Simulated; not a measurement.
BiB2Sb as one 4-atom ordering (P-4m2) on the zincblende lattice, relaxed with r2SCAN, was run in a PAW code under altered settings. All numbers are computed, without spin polarisation but where a row says otherwise.

```
CELL_PARAMETERS angstrom
3.79320 0.00000 0.00000
0.00000 3.79320 0.00000
0.00000 0.00000 5.36456
ATOMIC_POSITIONS crystal
Sb 0.00000 0.00000 0.00000
B 0.00000 0.50000 0.76182
Bi 0.50000 0.50000 0.50000
B 0.50000 0.00000 0.23818
```

The base run's other keys:
```yaml
kpoints:
  mp_grid: { grid: [4, 4, 2] }
hamiltonian:
  xc: hse06
scf:
  occupations: { method: fixed }
  n_extra_bands: 5
```

It takes 16 iterations with 1489 plane waves at 420 eV and 12 k points, and leaves a mean stress of -1.53 GPa. The gap over this mesh is 1.198 eV.

Outcomes, with energy and stress as changes against the base:
```csv
setting,outcome,ΔF (meV/atom),Δ mean stress (GPa),gap on the mesh (eV),iterations
"PBE hybrid, exx coeff 0.35, omega 0.1 1/Å",converged,–,-1.5,1.832,19
"PBE hybrid, exx coeff 0.05, unscreened",converged,–,+2.2,0.893,12
basis.ecutwfc: 750,converged,-1.6,0.0,1.198,16
scf.mixing.ndim: 2,converged,0.0,0.0,1.198,16
```
A dash marks a value that wasn't obtained or can't be compared. Stress is positive in compression. The base's mesh is coarse for a hybrid, so its own values aren't converged.

- PBE hybrid, exx coeff 0.35, omega 0.1 1/Å. That is 35 % exact exchange, screened with ω = 0.1 1/Å, against HSE06's 25 % screened at 0.208 1/Å. The mean stress moves by -1.5 GPa and the gap on the mesh by +0.634 eV (to 1.832). Totals of different functionals aren't comparable. The program warns that on this mesh the truncation of the exchange isn't bounded, so part of the change can be an error of the mesh.
- PBE hybrid, exx coeff 0.05, unscreened. That is 5 % exact exchange, at all ranges, against HSE06's 25 % screened at 0.208 1/Å. The mean stress moves by +2.2 GPa and the gap on the mesh by -0.305 eV (to 0.893). Totals of different functionals aren't comparable.
- basis.ecutwfc: 750. 3579 plane waves in place of 1489. The free energy moves by -1.6 meV an atom, the mean stress by 0.0 GPa and the gap on the mesh by 0.000 eV (to 1.198). The base cutoff was converged to that degree.

Within 1 meV an atom, 0.1 GPa and 0.005 eV of the base stay: scf.mixing.ndim: 2.

Spin-orbit coupling is left out; in compounds of Pb, Bi, Tl or Hg it can lower a gap by up to about 1 eV, split its edges or invert the bands.

The program warns that its thresholds are loose for a hybrid's stress.

The meshes of the hybrids are coarse, so their gaps aren't converged to the digits shown.

Time and hardware: 5 timed runs behind this (inputs of 4 atoms) needed 12 to 35 s of wall time each (median 15 s), on 4 threads (processor not recorded). Among them: HSE06 single point, 15 s. Launch command: `dft run input.yaml --threads 4 --pin off --max-ram 3686MiB --backend cpu --events-out ev --progress --plain --runs-dir out`. The program was a development build.
